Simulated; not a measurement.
# What settings do to one calculation: Bi started on a P site in zincblende GaP, 16 atoms, charge 0

unnamed code (PAW, plane waves), atoms fixed. The base input:

```yaml
crystal:
  lattice:
    - [0.000000, 5.438488, 5.438488]
    - [5.438488, 0.000000, 5.438488]
    - [5.438488, 5.438488, 0.000000]
  atoms:
    - { symbol: Ga, position: [0.005950, 0.999125, 0.988977] }
    - { symbol: Ga, position: [0.504892, 0.498758, 0.505549] }
    - { symbol: Ga, position: [0.000112, 0.001428, 0.498356] }
    - { symbol: Ga, position: [0.497147, 0.499536, 0.000042] }
    - { symbol: Ga, position: [0.989251, 0.507235, 0.000972] }
    - { symbol: Ga, position: [0.507546, 0.998710, 0.496094] }
    - { symbol: Ga, position: [0.488875, 0.011955, 0.996752] }
    - { symbol: Ga, position: [0.008299, 0.497527, 0.500925] }
    - { symbol: P, position: [0.116533, 0.124588, 0.137112] }
    - { symbol: P, position: [0.127205, 0.135858, 0.610523] }
    - { symbol: P, position: [0.618474, 0.632214, 0.115071] }
    - { symbol: P, position: [0.115291, 0.632703, 0.123293] }
    - { symbol: P, position: [0.631348, 0.126599, 0.616030] }
    - { symbol: P, position: [0.628202, 0.126223, 0.125959] }
    - { symbol: P, position: [0.125079, 0.625256, 0.622957] }
    - { symbol: Bi, position: [0.630185, 0.626649, 0.619904] }
  symmetry: { detect: false }
kpoints:
  mp_grid: { grid: [1, 1, 1], shift: [0.25, 0.25, 0.25] }
hamiltonian:
  xc: pbesol
scf:
  occupations: { method: fermi_dirac, width: 0.01 }
output:
  forces: true
  eigenvalues: true
  stress: true
  populations: true
  write_density: true
  write_potential: true
  elf: true
  volumetric_format: npy
```

Command:

```sh
dft run in.yaml --threads 2 --pin off --max-ram 30400MiB --runs-dir r --events-out ev --progress --plain
```

It converged in 9 iterations and 5.9 s of wall time on 2 threads of an EPYC 7R13 processor, on a host shared with other runs; peak host memory 0.67 GiB; largest force component 2.90 eV/Å, pressure 10.88 GPa. The cutoff was the default, 420 eV. The base isn't a converged reference: it has few k points, and its atoms are unrelaxed. Each run below changes the keys shown and caps the iterations.

| run | changed | ending | iterations | free energy less the base (meV per atom) | rms change of forces (eV/Å) | change of pressure (GPa) | wall time (s, shared host) |
| --- | --- | --- | --- | --- | --- | --- | --- |
| 1 | accuracy low, n_extra_bands 0, dispersion d3bjatm, max_iter 100 | refused | – | – | – | – | – |
| 2 | xc lda, max_iter 4, mixing beta 0.01 | not converged | – | – | – | – | – |
| 3 | initial_magnetization 4, max_iter 90 | converged | 15 | 0.0 | 0.000 | 0.00 | 9.1 CPU |
| 4 | accuracy high, mixing algorithm broyden, ecutwfc 800 eV, max_iter 80 | converged | 12 | -1.2 | 0.000 | -0.01 | 13 CPU |
| 5 | xc lda, mixing algorithm anderson, max_iter 90, total_charge -2 | converged | 47 | other zero | 0.449 | -3.58 | 16 CPU |
| 6 | ecutrho_ratio 1, xc_grid 1 (2 is the default), max_iter 70 | converged | 8 | -1122.3 | 0.945 | 29.73 | 3.9 CPU |
| 7 | dispersion d3bj, max_iter 90 | converged | 9 | other zero | 0.002 | -2.44 | 5.6 CPU |
| 8 | max_iter 4 | not converged | – | – | – | – | – |
| 9 | ecutwfc 800 eV, width 0.1 eV, max_iter 60 | converged | 9 | -1.2 | 0.001 | -0.01 | 9.4 CPU |
| 10 | mixing beta 0.03, max_iter 100 | converged | 10 | 0.0 | 0.000 | 0.00 | 5.6 CPU |

«Other zero»: another functional, charge or dispersion term moves the zero of energy, so the difference says nothing of accuracy.

Q: Which changes leave the result alone, and which of the same physical model moves the forces most?

A: The forces move by under 0.002 eV/Å in runs 3, 4, 9, 10. Run 6 (ecutrho_ratio 1, xc_grid 1 (2 is the default), max_iter 70) moves them most among the runs with the same functional, charge and dispersion term, by 0.945 eV/Å.

Q: Why did some runs give no result?

A: - run 1: inconsistent input (scf.n_extra_bands, scf.occupations.method): n_bands = 77 leaves no empty band above the 77 bands per channel that the deck's 154 electrons occupy, and the occupations search for the Fermi level (a smearing at a finite width, or …
- run 2: did not converge after 4 iterations: dr2 = 2.25e-2 (threshold 1.00e-7), under the density mixer `msr1`, which `scf.mixing.algorithm: auto` chose by the deck's other keys (type `scf.mixing.algorithm: msr1` to keep it);
- run 8: did not converge after 4 iterations: dr2 = 1.16e-3 (threshold 1.00e-7), under the density mixer `msr1`, which `scf.mixing.algorithm: auto` chose by the deck's other keys (type `scf.mixing.algorithm: msr1` to keep it);
